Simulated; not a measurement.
# Two-dimensional Y2NS2, first-principles data

Y2NS2:
```yaml
crystal:
  lattice:
    - [3.71732, 0.00000, 0.00000]
    - [-1.85866, 3.21929, 0.00000]
    - [0.00000, 0.00000, 38.00000]
  atoms:
    - { symbol: S, position: [0.33333, 0.66667, 0.42310] }
    - { symbol: Y, position: [0.66667, 0.33333, 0.46342] }
    - { symbol: N, position: [0.00000, 0.00000, 0.50000] }
    - { symbol: Y, position: [0.33333, 0.66667, 0.53658] }
    - { symbol: S, position: [0.66667, 0.33333, 0.57690] }
```
Free-standing layer in the xy plane with vacuum along z and no interaction between images.

Method: the unnamed program at the r²SCAN+D4 level (PAW). Lattice and atoms are relaxed at this level; other levels are named.

### Structure

```yaml
In-plane lattice: a = 3.717 Å
distance_between_the_outermost_nuclei: 5.84 Å
```

### Electronic structure

```yaml
electronic_character: metallic
work_function: 7.54 eV
Gap with spin–orbit coupling: none
```

### Phonons

```yaml
highest_zone_centre_frequency: 47.5 meV
Dynamical stability at Γ: no clearly imaginary mode
```

### Charges

```yaml
bader_charges: S -1.04, Y +1.95, N -1.82 e
```

Space group P-3m1 (M2XT2 MXene (fcc sites)-type). The layer was typed in or built on a layer type; whether it exists free-standing was not checked. Symmetry was held in the r²SCAN+D4 relaxation. The workflow began spin-polarised and lost its moments. As this level gives no gap, phonon frequencies hold no LO–TO term and depend on the k-mesh and smearing (Fermi–Dirac, 0.1 eV here). Scalar-relativistic: spin–orbit coupling is off unless named, which matters more the heavier the elements.

Potentials: the later of the program's two PAW sets.
